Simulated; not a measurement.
In DFT-PBEsol with PAW potentials, AlN in the rock salt structure (Fm-3m) relaxes to a = 4.045 Å. Al has 6 nearest neighbours from 2.02 Å (octahedral); N has 6 nearest neighbours from 2.02 Å (octahedral). Its formation energy from the elements is -1359 meV/atom, with no fitted shifts.

It is gapped at this level: 4.55 eV (indirect). The valence maximum lies at Γ and the conduction minimum at X (3 equivalent valleys). HSE06 on the same cell gives 6.03 eV. Electrons at the band edge weigh 0.33, 0.33, 0.58 mₑ (principal values).

The bulk modulus is 262 GPa. The relaxed-ion elastic constants in GPa are C11 = 453, C12 = 168, C44 = 312. The elastic constants imply a Debye temperature near 1200 K. Perturbation theory gives ε∞ = 5.17. Letting the ions move raises it to ε0 = 18.4. Born charges are Al +2.97, N -2.97 e. The phonon dispersion is stable (no imaginary branch). Without the LO–TO term the highest mode at Γ lies at 463 cm⁻¹.

This is a known high-pressure phase of the composition, computed here at zero pressure and temperature. The cell was relaxed with PBEsol under the symmetry of its start. The volume moved by -16 % from the start of the relaxation. The references are the lowest solids computed at this level, not always the standard phases (solids in place of the gases).

Potentials: the earlier of the program's two PAW sets. The files were generated under PBE; for other functionals the program regenerates the frozen cores, and for LDA and PBEsol the local potential too.
